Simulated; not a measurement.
Input:

Input:
```yaml
crystal:
  lattice:
    - [2.9212640779, 0.0, 0.0]
    - [-1.460632039, 2.5298889026, 0.0]
    - [0.0, 0.0, 5.3898329236]
  atoms:
    - { symbol: Cd, position: [0.3333333333, 0.6666666667, 0.75] }
    - { symbol: Cd, position: [0.6666666667, 0.3333333333, 0.25] }
kpoints:
  mp_grid: { grid: [16, 16, 8] }
  band_path:
    path:
      - [[0.0, 0.0, 0.0], [0.5, 0.0, 0.0], [0.3333333333, 0.3333333333, 0.0], [0.0, 0.0, 0.0], [0.0, 0.0, 0.5], [0.5, 0.0, 0.5], [0.3333333333, 0.3333333333, 0.5], [0.0, 0.0, 0.5]]  # Γ-M-K-Γ-A-L-H-A
      - [[0.5, 0.0, 0.5], [0.5, 0.0, 0.0]]  # L-M
      - [[0.3333333333, 0.3333333333, 0.5], [0.3333333333, 0.3333333333, 0.0]]  # H-K
    npoints: 12
basis: { xc_grid: 2 }
hamiltonian:
  xc: lda
  pseudopotentials: { paw: { folder: ./paw }, kind: paw }
scf:
  n_extra_bands: 8
  convergence: { dr2_threshold: 0.0000000001 }
  occupations: { method: gaussian, width: 0.1 }
checkpoint: { write: metal.run }
output:
  forces: true
  stress: true
  eigenvalues: true
  cutoff_correction: 700 eV
  dos:
    e_range: [-15.0, 12.0]
    de: 0.05
    nscf_kmesh: { grid: [24, 24, 12] }
    projected: { site_lists: { cell: [Cd] } }
```

Output (shortened):

```
Pseudopotential: Cd, paw, valence charge 20
Functional definition: SPW92
Crystal: 2 atoms, lattice volume = 39.833 Å³
Basis set: ecut = 420 eV, 775 PW (Γ), exchange–correlation on 40×40×80 points (8 copies of the dense FFT grid, shifted against one another)
Bands: 28, of which v1, the nominal top of the filled ones, is band 20 counted from 1 (19 counted from 0)
Symmetry: 24 space group operations
Space group: P63/mmc (ITA 194), of the structure as read, at distance tolerance 3.4e-5 Å
k-points: 150 of 2048
SCF iter   1: F=—  HF=-16236.160737 eV  |F-HF|=—  |Δ(HF+E_count)|=         —  Δρ=4.13e-2  dr2=7.69e-1  ethr=3.10e-3  ⟨swp⟩=5.1  Hψ=16427  notcnv=0  defer=72
preconditioner: auto → Kerker (q_TF=auto, 2.730 Å⁻¹)
SCF iter   2: F=—  HF=-16235.961923 eV  |F-HF|=—  |Δ(HF+E_count)|=   1.99e-1  Δρ=1.86e-2  dr2=1.67e-1  ethr=1.92e-3  ⟨swp⟩=2.3  Hψ=6719  notcnv=0  defer=357
SCF iter   3: F=—  HF=-16235.903019 eV  |F-HF|=—  |Δ(HF+E_count)|=   5.89e-2  Δρ=6.33e-3  dr2=1.75e-2  ethr=4.17e-4  ⟨swp⟩=2.7  Hψ=6305  notcnv=0  defer=358
SCF iter   4: F=—  HF=-16235.898829 eV  |F-HF|=—  |Δ(HF+E_count)|=   4.19e-3  Δρ=1.79e-3  dr2=6.84e-4  ethr=4.38e-5  ⟨swp⟩=1.7  Hψ=6546  notcnv=0  defer=358
SCF iter   5: F=—  HF=-16235.898909 eV  |F-HF|=—  |Δ(HF+E_count)|=   8.00e-5  Δρ=2.17e-4  dr2=1.53e-5  ethr=1.71e-6  ⟨swp⟩=2.0  Hψ=6657  notcnv=0  defer=358
SCF iter   6: F=—  HF=-16235.898923 eV  |F-HF|=—  |Δ(HF+E_count)|=   1.46e-5  Δρ=4.73e-5  dr2=8.89e-7  ethr=3.82e-8  ⟨swp⟩=1.0  Hψ=3842  notcnv=0  defer=358
SCF iter   7: F=—  HF=-16235.898917 eV  |F-HF|=—  |Δ(HF+E_count)|=   6.30e-6  Δρ=1.23e-5  dr2=5.93e-8  ethr=2.22e-9  ⟨swp⟩=2.2  Hψ=5451  notcnv=0  defer=358
SCF iter   8: F=—  HF=-16235.898917 eV  |F-HF|=—  |Δ(HF+E_count)|=   8.65e-9  Δρ=2.22e-6  dr2=1.85e-9  ethr=1.48e-10  ⟨swp⟩=2.6  Hψ=5644  notcnv=0  defer=358
SCF iter   9: F=-16235.898917 eV  HF=-16235.898917 eV  |F-HF|=1.82e-12  |Δ(HF+E_count)|=  1.82e-10  Δρ=2.92e-7  dr2=2.56e-11  ethr=1.00e-12  ⟨swp⟩=7.0  Hψ=19525  notcnv=0
SCF 1 converged in 9 iterations: F = -16235.898917 eV  dr2 = 2.56e-11
NSCF: frozen V_eff on 111 k-points
NSCF: frozen V_eff on 427 k-points
SCF converged after 9 iterations
Free energy (F): -16235.898917 eV
Harris-Foulkes:  -16235.898917 eV  (|F-HF|=1.82e-12)
Internal energy: -16235.897590 eV  (E = F + TS)
E sigma→0 (E₀):  -16235.898253 eV
Entropy (-TS):   -0.001327 eV (-0.664 meV/atom)
Estimated correction to a cutoff of 700 eV: -0.002120 eV
Fermi energy:    15.944619 eV
--- Per-component energies (eV) ---
  E_band       = -744.306441
  E_kinetic    = 883.979745
  E_local      = -5653.342105  (includes V_loc(G=0)·N_el)
  E_nonlocal   = 250.523850
  E_hartree    = 2640.446782
  E_xc         = -313.904347
  E_vxc        = -395.587356  (∫ρ·V_xc dr)
  E_paw        = -7922.463491  (= ΣΔE_a)
  E_vpaw       = -1110.774588  (= ΣTr[D̂ρ^β])
  E_aug_tail   = 0.000497  (compensation charges beyond the density's cutoff)
  E_ewald      = -6122.671659
  E_core_change = 1.533139  (= ΣΔE_core)
  E_smearing   = -0.001327  (= −TS)
  E_closure    = 0.000000  (closes the sum)
  Σ components = -16235.898917   (vs F -16235.898917, Δ=0.00e0)
  [band-id]    e_kinetic+e_local+e_nonlocal+2·e_hartree+e_vxc+e_vpaw+e_augmentation_tail = -744.306395   (vs E_band -744.306441, Δ=4.65e-5)
--- Forces (eV/Å), atoms counted from 1 ---
  atom   1  Cd     0.00000000     0.00000000     0.00000000
  atom   2  Cd     0.00000000     0.00000000     0.00000000
  max |Σ_I F_I| component: 3.70e-17 eV/Å
--- Stress (GPa, compression-positive) ---
       -0.001690       0.000000       0.000000
        0.000000      -0.001690       0.000000
        0.000000       0.000000       0.000182
  P = ⅓ Tr σ = -0.0011 GPa (-0.011 kbar)
--- Band table (eV; the first three rows and the last of 150) ---
  k-point 0: bands = ["-87.1119", "-87.1098", "-48.2492", "-48.2174", "-48.2016", "-48.2016", "-48.1980", "-48.1980", "5.7038", "6.0218", "6.4419", "6.4846", "6.4846", "6.5540", "6.5540", "7.0658", "7.0658", "7.4047", "7.4047", "12.5474", "13.1089", …
  k-point 1: bands = ["-87.1119", "-87.1099", "-48.2480", "-48.2186", "-48.2015", "-48.2015", "-48.1981", "-48.1981", "5.7168", "6.0169", "6.4826", "6.4826", "6.5370", "6.5480", "6.5480", "7.0835", "7.0835", "7.3954", "7.3954", "11.3427", "14.4763", …
  k-point 2: bands = ["-87.1116", "-87.1102", "-48.2446", "-48.2221", "-48.2011", "-48.2011", "-48.1985", "-48.1985", "5.7540", "5.9904", "6.4799", "6.4799", "6.5319", "6.5319", "6.8358", "7.1308", "7.1308", "7.3676", "7.3676", "10.0688", "16.2366", …
  k-point 149: bands = ["-87.1046", "-87.1046", "-48.2529", "-48.2529", "-48.2445", "-48.2445", "-48.2227", "-48.2227", "6.2145", "6.2145", "6.4485", "6.4485", "6.6702", "6.6702", "6.8926", "6.8926", "7.4041", "7.4041", "16.1718", "16.1718", "17.7798", …
```

Cost: about 25 core-seconds (a rough figure) on shared cores.

Space group P6_3/mmc (hcp (Mg type)). The cell was relaxed with LDA under the symmetry of its start. Spin–orbit coupling is left out wherever it is not named.

Potentials: the earlier of the program's two PAW sets. The files were generated under PBE; for other functionals the program regenerates the frozen cores, and for LDA and PBEsol the local potential too.

The program is a plane-wave DFT code.
